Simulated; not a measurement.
# PaS, relaxed from a antiNiAs start to space group Cmcm (read at 0.02 Å)

Level of theory: DFT, PBE+U (U_eff = 3 eV on Pa 5f), scalar-relativistic, collinear spin; plane waves to 420 eV with PAW datasets, 8×8×4 k-mesh, Gaussian smearing of 0.05 eV. The datasets are the program's generated set soft_2.

```
Pa S
1.0
     3.81369   -0.02248    0.00000
    -1.92632    3.33648    0.00000
     0.00000    0.00000    7.18584
Pa S
2 2
Direct
  0.33337 0.66669 0.25000
  0.66663 0.33331 0.75000
  0.00000 0.00000 0.00000
  0.00000 0.00000 0.50000
```

This is a trial structure: such lanthanide and actinide compounds mostly take the rock-salt structure.

Magnetic state: ferromagnetic, site spin moments Pa 0.93 μB.

**Question.** Which orbitals carry the states at the Fermi level, and how many states are there?

**Answer.** Within 0.1 eV of it: Pa 5f 48 %, Pa 6d 40 % (shares among the projected shells). The density of states at the Fermi level is about 2.7 states/eV per cell, averaged over 0.3 eV.

Density of states (tetrahedra, averaged over 0.5 eV; states/eV per cell of 4 atoms; energy in eV from the Fermi level; projections on Löwdin-orthogonalised atomic orbitals, summed over sites):

```csv
E,total,Pa 5f up,Pa 5f down,S 3p,Pa 6d up,Pa 6d down
-7.10,0.4,0.0,0.0,0.2,0.1,0.0
-6.60,2.3,0.0,0.0,1.3,0.3,0.3
-6.10,2.8,0.0,0.0,1.7,0.3,0.3
-5.60,5.0,0.1,0.0,3.1,0.7,0.6
-5.10,5.0,0.1,0.1,3.3,0.6,0.7
-4.60,6.1,0.3,0.1,4.4,0.5,0.5
-4.10,2.6,0.1,0.1,2.0,0.1,0.2
-3.60,0.0,0.0,0.0,0.0,0.0,0.0
-3.10,0.0,0.0,0.0,0.0,0.0,0.0
-2.60,0.1,0.0,0.0,0.0,0.1,0.0
-2.10,2.6,1.7,0.0,0.1,0.5,0.1
-1.60,3.1,1.6,0.1,0.1,0.6,0.6
-1.10,2.2,0.4,0.1,0.2,0.6,0.7
-0.60,2.4,0.4,0.2,0.2,0.7,0.8
-0.10,2.5,0.7,0.4,0.1,0.5,0.5
0.40,4.3,1.9,0.7,0.2,0.7,0.6
0.90,9.2,4.7,2.1,0.2,0.8,1.0
1.40,17.2,9.1,6.0,0.2,0.7,0.9
1.90,15.2,4.5,8.6,0.3,1.0,0.5
2.40,9.7,0.8,5.2,0.4,1.4,1.2
2.90,6.9,0.5,2.0,0.4,1.5,1.4
3.40,6.0,0.4,0.8,0.6,1.6,1.4
3.90,5.4,0.2,0.6,0.8,1.2,1.6
4.40,2.8,0.1,0.2,0.4,0.6,0.9
4.90,3.4,0.1,0.1,0.6,1.2,0.8
5.40,3.6,0.1,0.1,0.6,0.8,1.2
5.90,2.3,0.0,0.0,0.4,0.4,0.6
```

Open d and f shells can converge to several self-consistent states; this is the one that the run reached. No spin–orbit coupling, a notable omission for heavy elements. Site moments are of spin, integrated over atomic spheres. A U this large suits insulating oxides and halides; in metallic or weakly ionic compounds it tends to overlocalise the f shell and to swell the cell, often by several per cent. Moments, order and f weight that it makes in a metal aren't predictions.

Run time: a run of the calculation behind this (4 atoms in its input, 3 SCF iterations) took 2.9 min of wall time on 2 threads of Arm Neoverse V1, with a peak memory of 1.3 GiB. Launch command: `dft run input.yaml --threads 2 --pin off --max-ram 3072MiB --backend cpu --events-out ev --progress --plain --runs-dir out`. The host was shared, so the time is rough. The program was a development build.
